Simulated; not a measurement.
KF (CsCl type, space group No. 221), PBEsol in a plane-wave PAW code. The conduction-band minimum lies at Γ, with 1 equivalent valley. Second derivatives d²E/dk² of the lowest band at one valley (eV·Å²), along Cartesian directions:

```tsv
direction	d²E/dk²
[100]	15.41
[010]	15.41
[001]	15.41
[110]	15.41
[101]	15.41
[011]	15.41
```

**Question.** Find the principal effective masses, the density-of-states mass and the conductivity mass.

**Answer.** Off-diagonal terms follow from H_xy = H[110] − (H_xx + H_yy)/2, and m*/mₑ = 7.620 eV·Å² over each eigenvalue: 0.49, 0.49, 0.49. One valley's DOS mass (m₁m₂m₃)^(1/3) = 0.49, conductivity mass 3/(Σ 1/mᵢ) = 0.49 mₑ.

**Question.** What effective density of states Nc follows at 300 K for parabolic valleys?

**Answer.** Nc = 2.509e19 × 1 × (0.49)^(3/2) ≈ 8.6e18 cm⁻³.

Space group Pm-3m (CsCl type). The first step of the workflow began from a Materials Project structure, measured or hypothetical; the Crystallography Open Database copy checked does not list it. It is not the phase usual at ambient conditions (space group No. 225). The PBEsol relaxation kept the symmetry of its start; whether a distortion lowers the energy is not shown.

Potentials: the later of the program's two PAW sets.

Edges and masses are those of Kohn–Sham bands, whose gap is no quasiparticle gap.
